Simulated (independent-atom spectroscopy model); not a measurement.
## X-ray reflectivity of ZrN / Si

Calculated: specular X-ray reflectivity by Parratt recursion with Névot-Croce roughness and Henke factors; no beam divergence or background; θ is the grazing angle of incidence, not 2θ. Photon energy 8047.8 eV; layers from the top.

```tsv
layer	density (g/cm³)	thickness (nm)	roughness of its top (nm)
ZrN	6.55	3.35	0.87
Si	2.33	substrate	0.52
```

(θ (°), log₁₀ R): (0.100, -0.02), (0.150, -0.03), (0.200, -0.05), (0.250, -0.44), (0.300, -0.73), (0.350, -0.94), (0.400, -1.12), (0.450, -1.29), (0.500, -1.45), (0.550, -1.61), (0.600, -1.76), (0.650, -1.92), (0.700, -2.08), (0.750, -2.25), (0.800, -2.42), (0.850, -2.60), (0.900, -2.79), (0.950, -2.99), (1.000, -3.21), (1.050, -3.44), (1.100, -3.70), (1.150, -3.99), (1.200, -4.32), (1.250, -4.70), (1.300, -5.12), (1.350, -5.40), (1.400, -5.34), (1.450, -5.17), (1.500, -5.04), (1.550, -4.97), (1.600, -4.94), (1.650, -4.94), (1.700, -4.96), (1.750, -5.00), (1.800, -5.06), (1.850, -5.13), (1.900, -5.21), (1.950, -5.31), (2.000, -5.41), (2.050, -5.52), (2.100, -5.64), (2.150, -5.76), (2.200, -5.88), (2.250, -6.00), (2.300, -6.13), (2.350, -6.25), (2.400, -6.36), (2.450, -6.47), (2.500, -6.57), (2.550, -6.67)

The reflectivity stays below one half from 0.25° on. Away from its ends the grid shows 1 minimum deeper than 0.02 in log₁₀ R, and log₁₀ R is -6.7 at 2.55°.
